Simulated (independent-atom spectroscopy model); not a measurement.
## X-ray reflectivity of HfO₂ / GaAs

Calculated: specular X-ray reflectivity by Parratt recursion with Névot-Croce roughness and Henke factors; no beam divergence or background; θ is the grazing angle of incidence, not 2θ. Photon energy 8047.8 eV; layers from the top.

| layer | density (g/cm³) | thickness (nm) | roughness of its top (nm) |
| --- | --- | --- | --- |
| HfO₂ | 9.46 | 2.94 | 0.68 |
| GaAs | 5.32 | substrate | 0.15 |

```
θ (°)  log₁₀ R
  0.1    -0.02
 0.15    -0.03
  0.2    -0.04
 0.25    -0.06
  0.3    -0.12
 0.35    -0.67
  0.4    -0.96
 0.45    -1.16
  0.5    -1.34
 0.55    -1.50
  0.6    -1.64
 0.65    -1.78
  0.7    -1.92
 0.75    -2.05
  0.8    -2.19
 0.85    -2.33
  0.9    -2.47
 0.95    -2.61
    1    -2.76
 1.05    -2.92
  1.1    -3.08
 1.15    -3.26
  1.2    -3.45
 1.25    -3.66
  1.3    -3.89
 1.35    -4.16
  1.4    -4.48
 1.45    -4.89
  1.5    -5.47
 1.55    -6.38
  1.6    -5.87
 1.65    -5.37
  1.7    -5.10
 1.75    -4.94
  1.8    -4.85
 1.85    -4.79
  1.9    -4.75
 1.95    -4.74
    2    -4.75
 2.05    -4.76
```

The reflectivity stays below one half from 0.35° on. Away from its ends the grid shows 1 minimum deeper than 0.02 in log₁₀ R, and log₁₀ R is -4.8 at 2.05°.
